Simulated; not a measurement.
How far is this Ti₂AlC from the hull?

These are results of an electronic-structure code, DFT PBE, scalar-relativistic, plane waves, PAW, not measurements. Settings: cutoff 420 eV, Γ-centred meshes spaced at most about 0.3 Å⁻¹, and about 0.25 Å⁻¹ or finer for metals (2π included), Gaussian smearing. Spin is collinear in cells that carry moments; the others ran without spin or lost their moments.

Energies over the elements count from the elements' standard structures at the same level, with no fitted energy shifts.

These are static total energies at zero pressure. The reference form of C is held partly by dispersion forces, which this level lacks. Another magnetic order may lie lower.

The competitors are the elements and 16 reference phases of this chemical system (from databases or known types, among them Al4C3, Ti2Al, Ti2AlC, Ti2C, Ti3Al, Ti3Al5, Ti3AlC, Ti3AlC2), relaxed at the same level; other known phases may be missing.

The candidate was reached from: random cell.

```cif
data_structure
_symmetry_space_group_name_H-M 'P4/mmm'
_symmetry_Int_Tables_number 123
_cell_length_a 2.7613
_cell_length_b 2.7613
_cell_length_c 6.9316
_cell_angle_alpha 90.000
_cell_angle_beta 90.000
_cell_angle_gamma 90.000
_cell_volume 52.85
loop_
_atom_site_label
_atom_site_type_symbol
_atom_site_symmetry_multiplicity
_atom_site_Wyckoff_symbol
_atom_site_fract_x
_atom_site_fract_y
_atom_site_fract_z
_atom_site_occupancy
Al1 Al 1 d 0.50000 0.50000 0.50000 1
Ti1 Ti 2 g 0.00000 0.00000 0.17783 1
C1 C 1 c 0.50000 0.50000 0.00000 1
```

Problem. Where does it stand against these competitors?

Solution. Not the lowest form: another structure of the same formula lies lower. Its formation energy is -0.126 eV/atom. The lowest competing phase at this composition is this:

| phase | space group | source | share of atoms | ΔE_f (eV/atom) |
| --- | --- | --- | --- | --- |
| Ti2AlC | P6_3/mmc (No. 194) | Materials Project | 1.0000 | -0.715 |

The candidate lies 0.59 eV/atom above this phase. The candidate matches no cell in the subsets of the Crystallography Open Database and the Materials Project at hand. A phase this far over the hull is unlikely to be made. It carries parallel moments up to 0.4 μB.
